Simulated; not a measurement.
Relaxed-ion elastic tensor of SiMo (CsCl type, space group No. 221) in GPa (Voigt order), PBEsol in a plane-wave PAW code; density 7.48 g/cm³, 13.77 Å³ per atom.

```tsv
	1	2	3	4	5	6
1	275	204	204	0.0	0.0	0.0
2	204	275	204	0.0	0.0	0.0
3	204	204	275	0.0	0.0	0.0
4	0.0	0.0	0.0	94.4	0.0	0.0
5	0.0	0.0	0.0	0.0	94.4	0.0
6	0.0	0.0	0.0	0.0	0.0	94.4
```

Problem. Is the crystal mechanically stable?

Solution. Yes: the smallest eigenvalue of C is 71.4 GPa.

Problem. Work out the Voigt, Reuss and Hill averages.

Solution. K_V = 227, K_R = 227, K_H = 227; G_V = 70.9, G_R = 57.0, G_H = 63.9 GPa.

Problem. Give Young's modulus, Poisson's ratio, Pugh's ratio and the universal anisotropy index.

Solution. E = 9KG/(3K + G) = 175 GPa; ν = 0.37; K/G = 3.56 (ductile by the Pugh limit of 1.75); A_U = 5G_V/G_R + K_V/K_R − 6 = 1.23.

Problem. Estimate the sound speeds and the Debye temperature.

Solution. v_l = √((K + 4G/3)/ρ) = 6470 m/s, v_t = √(G/ρ) = 2920 m/s, mean 3300 m/s; Θ = (h/k)(3n/4πV)^(1/3) v_m = 410 K.

Problem. Give the Zener ratio and Young's modulus along [100], [110] and [111].

Solution. A = 2C44/(C11 − C12) = 2.64; 1/E = S11 − 2(S11 − S12 − S44/2)Γ with Γ = 0, 1/4, 1/3 gives 102, 183, 249 GPa.

Problem. Solve the Christoffel equation for the three sound speeds along [100], [110], [111].

Solution. Eigenvalues of C_ijkl n_j n_l equal ρv². In km/s, slowest first: [100] 3.55, 3.55, 6.06; [110] 2.19, 3.55, 6.68; [111] 2.72, 2.72, 6.87.

Space group Pm-3m (CsCl type). The cell is a constructed one: a structure type filled with these elements; neither database checked (COD, Materials Project) lists it. Its standing as an ambient phase is unchecked. Symmetry was held in the PBEsol relaxation; whether a distortion lowers the energy is not shown. No spin polarisation was allowed. As this level gives no gap, shear constants depend on the k-mesh and smearing (Fermi–Dirac, 0.1 eV here).

Potentials: the earlier of the program's two PAW sets. The files were generated under PBE; for other functionals the program regenerates the frozen cores, and for LDA and PBEsol the local potential too.
